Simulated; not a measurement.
**La2TeC2, a known structure type with other elements, at an estimated volume**

```xyz
5
Lattice="-3.1739 3.1739 3.1746 3.1739 -3.1739 3.1746 3.1739 3.1739 -3.1746" Properties=species:S:1:pos:R:3 pbc="T T T"
La    0.0000    3.1739    1.5873
La    3.1739    0.0000    1.5873
Te    0.0000    0.0000    3.1746
C     0.0000    0.0000    5.6967
C     0.0000    0.0000    0.6524
```

Level: PBE, no spin polarisation; 420 eV; 6×6×6 Γ-centred mesh; gaussian occupations (width 0.0107 eV); the program, fixed geometry.

- Stress: The pressure is -5.2 GPa (compression positive), so with the atoms held at these fractions the cell would first shrink. The principal stresses -8.9, -8.9, 2.1 GPa differ, so its shape would change too.
- Electronic structure: It is a metal, with about 7.5 states/eV a cell as the mean within 0.25 eV of the Fermi level, mostly La d (56 %) and La f (17 %).
- Formation energy: 0.55 eV an atom against the elements' usual phases (free molecules for gases, crystals otherwise, with no correction for O₂ or N₂), so at this geometry it isn't bound against them. Relaxing would lower it.
- Forces: The largest is on C5 (and as large on other atoms): 0.61 eV/Å, components (0.00, 0.00, -0.61). It makes 0° with the line to a nearest neighbour, C4 at 1.30 Å, pointing towards it.

Origin: a known structure type with other elements, at an estimated volume, so it need not be a known compound. Caveats: many states at the Fermi level without spin polarisation, so a magnetic state may lie lower; f levels without a U or exact exchange are poorly placed.

Cost: the run behind this (5 atoms in its input) took 38 s of wall time on one thread (processor not recorded). The program was a development build.
